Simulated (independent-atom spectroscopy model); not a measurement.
**Angle-resolved photoemission from 2.3 nm TiO₂ on Si**

Model calculation of the angle-resolved photoelectron peak ratio of a uniform film on a substrate, with effective attenuation lengths from TPP-2M inelastic mean free paths (nominal band gaps) corrected for elastic scattering by the single-scattering albedo, Dirac-Hartree-Slater cross sections, magic-angle geometry in the dipole approximation. Angles are from the surface normal. Film TiO₂ (3.75 g/cm³) on Si (2.33 g/cm³), photon energy 5414.7 eV, peaks Ti 1s (film) and Si 1s (substrate).

Attenuation lengths: 0.966 nm for the film peak in the film, 5.67 nm for the substrate peak in the film and 6.42 nm in the substrate.

The ratio is R = R∞·[1 − exp(−d/(L_f cos θ))]/exp(−d/(L_s cos θ)), with L_f and L_s the first two lengths and R∞ = 0.4023 the ratio of the bulk signals, which holds the third.

```tsv
emission angle (°)	film/substrate ratio
0	0.548
10	0.553
20	0.570
30	0.601
40	0.652
45	0.689
50	0.737
55	0.803
```
